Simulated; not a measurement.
ZrPbO₃ (cubic perovskite, Pm-3m), the unnamed program at the PBE level (PAW). The conduction-band minimum lies at X, with 3 equivalent valleys. Second derivatives d²E/dk² of the lowest band at one valley (eV·Å²), along Cartesian directions:

| direction | d²E/dk² |
|---|---|
| [100] | 22.03 |
| [010] | 22.03 |
| [001] | 38.38 |
| [110] | 22.02 |
| [101] | 30.20 |
| [011] | 30.20 |

**Question.** Find the principal effective masses, the density-of-states mass and the conductivity mass.

**Answer.** Off-diagonal terms follow from H_xy = H[110] − (H_xx + H_yy)/2, and m*/mₑ = 7.620 eV·Å² over each eigenvalue: 0.20, 0.35, 0.35. One valley's DOS mass (m₁m₂m₃)^(1/3) = 0.29, conductivity mass 3/(Σ 1/mᵢ) = 0.28 mₑ.

**Question.** What effective density of states Nc follows at 300 K for parabolic valleys?

**Answer.** Nc = 2.509e19 × 3 × (0.29)^(3/2) ≈ 1.2e19 cm⁻³.

The cell is a constructed one: a structure type filled with these elements; the Crystallography Open Database copy checked does not list it. COD files the formula under space group No. 38, 55, so this cell is another polymorph or a model. Whether it is the stable phase at ambient conditions was not checked. The cell was relaxed with PBE under the symmetry of its start; its stability against distortions is not shown here. The run is not spin-polarised. Spin–orbit coupling is left out wherever it is not named.

Potentials: the later of the program's two PAW sets.

Edges and masses are those of Kohn–Sham bands, whose gap is no quasiparticle gap.
